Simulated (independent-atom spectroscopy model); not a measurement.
X-ray reflectivity of HfO₂ / GaN

Simulated: specular X-ray reflectivity by Parratt recursion with Névot-Croce roughness and Henke factors; no beam divergence or background; θ is the grazing angle of incidence, not 2θ. Photon energy 17479.3 eV; layers from the top.

```
layer  density (g/cm³)  thickness (nm)  roughness of its top (nm)
 HfO₂             9.45              53                       0.43
  GaN             6.15       substrate                       0.83
```

| θ (°) | log₁₀ R |
| --- | --- |
| 0.06 | -0.02 |
| 0.07 | -0.03 |
| 0.08 | -0.03 |
| 0.09 | -0.04 |
| 0.1 | -0.04 |
| 0.11 | -0.05 |
| 0.12 | -0.05 |
| 0.13 | -0.06 |
| 0.14 | -0.07 |
| 0.15 | -0.09 |
| 0.16 | -0.10 |
| 0.17 | -0.14 |
| 0.18 | -0.20 |
| 0.19 | -0.40 |
| 0.2 | -0.67 |
| 0.21 | -0.83 |
| 0.22 | -1.09 |
| 0.23 | -1.11 |
| 0.24 | -1.36 |
| 0.25 | -1.38 |
| 0.26 | -1.48 |
| 0.27 | -1.71 |
| 0.28 | -1.62 |
| 0.29 | -1.79 |
| 0.3 | -1.96 |
| 0.31 | -1.86 |
| 0.32 | -2.02 |
| 0.33 | -2.20 |
| 0.34 | -2.08 |
| 0.35 | -2.18 |
| 0.36 | -2.41 |
| 0.37 | -2.31 |
| 0.38 | -2.33 |
| 0.39 | -2.56 |
| 0.4 | -2.55 |
| 0.41 | -2.47 |
| 0.42 | -2.65 |
| 0.43 | -2.78 |
| 0.44 | -2.66 |
| 0.45 | -2.72 |
| 0.46 | -2.94 |
| 0.47 | -2.89 |
| 0.48 | -2.83 |
| 0.49 | -3.00 |
| 0.5 | -3.11 |
| 0.51 | -3.00 |
| 0.52 | -3.05 |
| 0.53 | -3.24 |
| 0.54 | -3.22 |
| 0.55 | -3.15 |
| 0.56 | -3.28 |
| 0.57 | -3.41 |
| 0.58 | -3.33 |
| 0.59 | -3.33 |
| 0.6 | -3.49 |
| 0.61 | -3.54 |
| 0.62 | -3.46 |
| 0.63 | -3.52 |
| 0.64 | -3.67 |
| 0.65 | -3.65 |

The reflectivity stays below one half from 0.19° on. Away from its ends the grid shows 12 minima deeper than 0.02 in log₁₀ R, and log₁₀ R is -3.6 at 0.65°. Above the critical angle this step would barely resolve the fastest fringes.
